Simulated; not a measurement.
Band gap from PBE minus that from HSE06 (eV), each on its own relaxed cell (plane waves, PAW; no spin–orbit coupling, no Hubbard U), by class (classes overlap):

| class | phases | mean | median | mean absolute | 10th percentile | 90th percentile | share above zero (%) |
|---|---|---|---|---|---|---|---|
| transition-metal oxides | 17 | -1.59 | -1.56 | 1.59 | -1.84 | -1.41 | 0 |
| halides | 34 | -1.58 | -1.36 | 1.58 | -2.56 | -0.79 | 0 |
| sulfides, selenides and tellurides | 37 | -0.89 | -0.93 | 0.89 | -1.27 | -0.35 | 0 |
| phosphides, arsenides and antimonides | 14 | -0.67 | -0.64 | 0.67 | -0.88 | -0.51 | 0 |
| crystals with elements from indium on | 46 | -0.95 | -0.91 | 0.95 | -1.61 | -0.36 | 0 |
| all crystals | 138 | -1.20 | -1.11 | 1.20 | -2.04 | -0.47 | 0 |

Some cases that may be named, with their rank among the 138 from the lowest: SiO2, rutile -2.73 eV (rank 1); LiF, rock salt -2.69 eV (rank 2); MgH2, rutile -1.12 eV (rank 69); Ag2O, Pn-3m (Ag on 4c, O on 2a) -1.11 eV (rank 70); PbO2, rutile -0.28 eV (rank 137); SnTe, rock salt -0.18 eV (rank 138). Where PBE closes the gap, as in PbO2, its gap counts as zero: the difference is then the HSE06 gap alone and understates how far the two functionals shift the bands apart.

The phases are those computed here (of each formula those with measured values and the lowest at some level), not a balanced benchmark, and neither functional is the truth. Pairs that end in unlike spin orders or unlike minima (c/a over 6 % apart, 30 % for weakly bound crystals), magnets with 4f shells, solids of gases and phases set aside for tests are left out.

7 of the phases carry moments, in the orders computed and without U.

Not the usual ambient phase: SiO2, rutile. Unstable at this level: SnTe, rock salt with PBE. All cells were relaxed under the symmetry of their starts (and spin orders); stability against distortions was not tested throughout. Named crystals with no word on spin ran without spin polarisation. Scalar-relativistic: spin–orbit coupling is off unless named, which matters more the heavier the elements.

Potentials: the later of the program's two PAW sets.

The program is a plane-wave DFT code.
